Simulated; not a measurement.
CoLi3Nb3O12Ti (P1), relaxed with PBE (plane waves, PAW): a = 5.141 Å, b = 5.536 Å, c = 8.963 Å, α = 73.92°, β = 89.89°, γ = 62.54°.

- gap (eV) = 0.52
- ΔH_f (eV/atom) = -2.42
- spin order and moments (μB) = ferromagnetic; net 0.15 per atom; largest site about 2.5

**Question.** The same phase is relaxed and computed with r²SCAN in the same code. What are the cell and these values now?

**Answer.** a = 5.1076 Å, b = 5.4804 Å, c = 8.8832 Å, α = 74.07°, β = 89.87°, γ = 62.35°.

- gap (eV): 1.48
- ΔH_f (eV/atom): -2.68
- spin order and moments (μB): ferromagnetic; net 0.15 per atom; largest site about 2.6

Spin orders computed, not proven ground states: CoLi3Nb3O12Ti, P1 (Pearson symbol aP20) with PBE ferromagnetic; CoLi3Nb3O12Ti, P1 (Pearson symbol aP20) with r²SCAN ferromagnetic. Typed or built starts, not in the databases checked: CoLi3Nb3O12Ti, P1 (Pearson symbol aP20). All cells were relaxed under the symmetry of their starts (and spin orders); stability against distortions was not tested throughout. No Hubbard U is applied. Scalar-relativistic: spin–orbit coupling is off unless named, which matters more the heavier the elements.

Potentials: the later of the program's two PAW sets.

The program is a plane-wave DFT code.

Formation energies count from the lowest solids of the elements computed at the same level, not from gases.
